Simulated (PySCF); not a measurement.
C4H3FO2 (SMILES O=C1C=C(F)OC1): properties at several levels of theory

```csv
quantity,value,level,conditions
dipole moment,2.15 D,"B3LYP/def2-TZVP, PySCF",[1]
dipole moment,2.20 D,"PBE/def2-TZVP, PySCF",[1]
highest occupied level,-7.27 eV,"B3LYP/def2-TZVP, PySCF",[1]
highest occupied level,-5.85 eV,"PBE/def2-TZVP, PySCF",[1]
mean static polarisability,50.8 bohr³,"B3LYP/def2-TZVP, PySCF",[1]
mean static polarisability,52.1 bohr³,"PBE/def2-TZVP, PySCF",[1]
orbital gap,5.88 eV,"B3LYP/def2-TZVP, PySCF",[1]
orbital gap,3.78 eV,"PBE/def2-TZVP, PySCF",[1]
```

[1] gas phase, geometry PBE0-D3(BJ)/def2-SVP.

Read each number with its level of theory.
